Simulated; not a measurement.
Input file for the unnamed code:

Unnamed-code input:
```yaml
crystal:
  lattice:
    - [0.0, 2.5205032482, 2.5205032482]
    - [2.5205032482, 0.0, 2.5205032482]
    - [2.5205032482, 2.5205032482, 0.0]
  atoms:
    - { symbol: Pb, position: [0.5, 0.5, 0.5] }
kpoints:
  mp_grid: { grid: [14, 14, 14] }
  band_path:
    path:
      - [[0.0, 0.0, 0.0], [0.5, 0.0, 0.5], [0.625, 0.25, 0.625]]  # Γ-X-U
      - [[0.375, 0.375, 0.75], [0.0, 0.0, 0.0], [0.5, 0.5, 0.5], [0.5, 0.25, 0.75], [0.5, 0.0, 0.5]]  # K-Γ-L-W-X
    npoints: 18
basis: { xc_grid: 2 }
hamiltonian:
  xc: pbe
  pseudopotentials: { kind: paw }
scf:
  n_extra_bands: 8
  convergence: { dr2_threshold: 0.0000000001 }
  occupations: { method: gaussian, width: 0.1 }
checkpoint: { write: metal.run }
output:
  forces: true
  stress: true
  eigenvalues: true
  cutoff_correction: 700 eV
  dos:
    e_range: [-15.0, 12.0]
    de: 0.05
    nscf_kmesh: { grid: [21, 21, 21] }
    projected: { site_lists: { cell: [Pb] } }
```

Output (shortened):

```
Pseudopotentials: kind: paw
Pseudopotential: Pb, paw, valence charge 14
Functional definition: PBE
Crystal: 1 atoms, lattice volume = 32.025 Å³
Basis set: ecut = 420 eV, 609 PW (Γ), exchange–correlation on 48×48×48 points (8 copies of the dense FFT grid, shifted against one another)
Bands: 15, of which v1, the nominal top of the filled ones, is band 7 counted from 1 (6 counted from 0)
Symmetry: 48 space group operations
Space group: Fm-3m (ITA 225), of the structure as read, at distance tolerance 3.2e-5 Å
k-points: 104 of 2744
Initial wavefunctions: pseudopotential atomic-orbital guess
Eigensolver: davidson
Functional: x = pbe(κ = 0.804, μ = 0.2195149727645171), c = pbe(β = 0.06672455060314922)
SCF iter   1: F=—  HF=-11906.419804 eV  |F-HF|=—  |Δ(HF+E_count)|=         —  Δρ=6.36e-4  dr2=7.56e-5  ethr=1.77e-3  ⟨swp⟩=5.8  Hψ=9537  notcnv=0  defer=62
all-band conjugate gradients solve this SCF's bands
preconditioner: auto → none
SCF iter   2: F=—  HF=-11906.419449 eV  |F-HF|=—  |Δ(HF+E_count)|=   3.55e-4  Δρ=3.85e-4  dr2=1.97e-5  ethr=5.40e-7  ⟨swp⟩=2.2  Hψ=3064  notcnv=0  defer=82
SCF iter   3: F=—  HF=-11906.419472 eV  |F-HF|=—  |Δ(HF+E_count)|=   2.32e-5  Δρ=1.16e-4  dr2=2.90e-6  ethr=1.41e-7  ⟨swp⟩=2.9  Hψ=1983  notcnv=0  defer=82
SCF iter   4: F=—  HF=-11906.419476 eV  |F-HF|=—  |Δ(HF+E_count)|=   3.34e-6  Δρ=3.55e-5  dr2=4.76e-7  ethr=2.07e-8  ⟨swp⟩=2.1  Hψ=1441  notcnv=0  defer=82
SCF iter   5: F=—  HF=-11906.419476 eV  |F-HF|=—  |Δ(HF+E_count)|=   6.50e-7  Δρ=4.13e-6  dr2=5.34e-9  ethr=3.40e-9  ⟨swp⟩=2.4  Hψ=1913  notcnv=0  defer=82
SCF iter   6: F=—  HF=-11906.419476 eV  |F-HF|=—  |Δ(HF+E_count)|=  6.15e-10  Δρ=1.09e-6  dr2=6.11e-10  ethr=3.81e-11  ⟨swp⟩=2.7  Hψ=1839  notcnv=0  defer=82
SCF iter   7: F=-11906.419476 eV  HF=-11906.419476 eV  |F-HF|=4.55e-11  |Δ(HF+E_count)|=  3.11e-10  Δρ=3.06e-7  dr2=4.75e-11  ethr=1.00e-12  ⟨swp⟩=9.6  Hψ=7592  notcnv=0
SCF 1 converged in 7 iterations: F = -11906.419476 eV  dr2 = 4.75e-11
NSCF: frozen V_eff on 110 k-points
NSCF: frozen V_eff on 286 k-points
SCF converged after 7 iterations
Free energy (F): -11906.419476 eV
Harris-Foulkes:  -11906.419476 eV  (|F-HF|=4.55e-11)
Internal energy: -11906.417186 eV  (E = F + TS)
E sigma→0 (E₀):  -11906.418331 eV
Entropy (-TS):   -0.002290 eV (-2.290 meV/atom)
Estimated correction to a cutoff of 700 eV: -0.000770 eV
Fermi energy:    10.182959 eV
--- Per-component energies (eV) ---
  E_band       = -47.199734
  E_kinetic    = 288.312827
  E_local      = -1051.250311  (includes V_loc(G=0)·N_el)
  E_nonlocal   = 349.508141
  E_hartree    = 416.440121
  E_xc         = -220.567024
  E_vxc        = -132.194306  (∫ρ·V_xc dr)
  E_paw        = -10405.387524  (= ΣΔE_a)
  E_vpaw       = -334.456119  (= ΣTr[D̂ρ^β])
  E_aug_tail   = 0.000048  (compensation charges beyond the density's cutoff)
  E_ewald      = -1283.473463
  E_smearing   = -0.002290  (= −TS)
  E_closure    =  0.000000  (closes the sum)
  Σ components = -11906.419476   (vs F -11906.419476, Δ=0.00e0)
  [band-id]    e_kinetic+e_local+e_nonlocal+2·e_hartree+e_vxc+e_vpaw+e_augmentation_tail = -47.199479   (vs E_band -47.199734, Δ=2.55e-4)
--- Forces (eV/Å), atoms counted from 1 ---
  atom   1  Pb     0.00000000     0.00000000     0.00000000
  max |Σ_I F_I| component: 0.0 eV/Å
--- Stress (GPa, compression-positive) ---
        0.000120       0.000000       0.000000
        0.000000       0.000120       0.000000
        0.000000       0.000000       0.000120
  P = ⅓ Tr σ = 0.0001 GPa (0.001 kbar)
  The stress holds the Pulay correction. Without it, at fixed plane waves, as pw.x and ABINIT print it: P = -0.0219 GPa
  The stress includes an estimate of the error left by incomplete SCF convergence (largest component -0.0003 GPa).
--- Band table (eV; the first three rows and the last of 104) ---
  k-point 0: bands = ["-6.8680", "-6.8680", "-6.8680", "-6.7498", "-6.7498", "-1.2130", "17.1705", "17.1705", "17.1705", "19.8878", "20.8327", "22.2625", "22.2625", "22.2625", "24.5429"]
  k-point 1: bands = ["-6.8679", "-6.8617", "-6.8617", "-6.7502", "-6.7502", "-1.1202", "16.0358", "17.0544", "17.0544", "19.6116", "21.4109", "22.4700", "22.4700", "23.3989", "23.9956"]
  k-point 2: bands = ["-6.8683", "-6.8473", "-6.8473", "-6.7478", "-6.7478", "-0.8423", "13.9773", "16.7590", "16.7590", "19.2536", "22.3648", "22.9262", "22.9262", "22.9341", "23.5390"]
  k-point 103: bands = ["-6.8586", "-6.8579", "-6.7695", "-6.7039", "-6.6055", "3.4843", "8.4530", "9.4122", "10.5393", "20.0208", "20.9595", "23.1308", "23.2246", "29.9096", "30.4904"]
  band table: 15 of 15 bands, residual norms ≤ 1.0e-3 eV
```

Cost: very roughly 7 core-seconds on shared cores.

The PBE relaxation kept the symmetry of its start. Scalar-relativistic: spin–orbit coupling is off unless named, which matters more the heavier the elements.

Potentials: the later of the program's two PAW sets.

The unnamed code is a plane-wave DFT program.
